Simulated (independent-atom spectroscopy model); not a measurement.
## Al₂HgTe₄: microprobe k-ratios

Material: Al₂HgTe₄, density 5.82 g/cm³ (from a cell in the Crystallography Open Database). k-ratios are calculated against notional pure-element standards by Monte Carlo with 8000 tracks; absorption is included, secondary fluorescence is not, and H to Be give no line.

Input settings:

```yaml
task: "epma"
elements: ["Al", "Hg", "Te"]
counts: [2, 1, 4]
density: 5.82   # g/cm^3
beam_energy: 10.0   # keV
take_off_angle: 40   # deg
```

Beam 10 keV at normal incidence, take-off angle 40°.

```tsv
line	mass share (%)	k-ratio	k / mass fraction	escaping fraction	mean depth (nm)
Al Kα	7.1	0.0672	0.95	0.67	160
Hg Mα	26.2	0.227	0.87	0.84	150
Te Lα	66.7	0.640	0.96	0.93	130
```

Run: 0.47 s of CPU time on 1 thread of Intel(R) Xeon(R) Processor @ 2.60GHz (shared host), peak memory 0.87 GiB. The time includes the standards where they had not yet been cached.
